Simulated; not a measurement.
MgF₂ (rutile, space group No. 136) under volume change, DFT-PBEsol with PAW potentials, shape and atoms relaxed at each volume.

| V (Å³/atom) | E − E(relaxed) (meV/atom) | P (GPa) | gap on the k-mesh (eV) |
|---|---|---|---|
| 9.993 | 32.4 | 11.41 | 7.54 |
| 10.322 | 13.6 | 6.97 | 7.31 |
| 10.651 | 3.2 | 3.21 | 7.09 |
| 10.981 | 0.0 | 0.02 | 6.89 |
| 11.310 | 2.8 | -2.68 | 6.70 |
| 11.640 | 10.7 | -4.95 | 6.53 |
| 11.969 | 22.9 | -6.84 | 6.37 |

What does a third-order Birch–Murnaghan fit give for V₀, B₀ and B′?

V₀ = 10.98 Å³/atom, B₀ = 97.2 GPa, B′ = 4.6.

How does the gap respond to pressure near equilibrium?

dE_g/d ln V ≈ -6.4 eV, so dE_g/dP = −(dE_g/d ln V)/B₀ ≈ 66 meV/GPa (for the gap sampled on this mesh).

Space group P4_2/mnm (rutile). The PBEsol relaxation kept the symmetry of its start.

Potentials: the later of the program's two PAW sets.
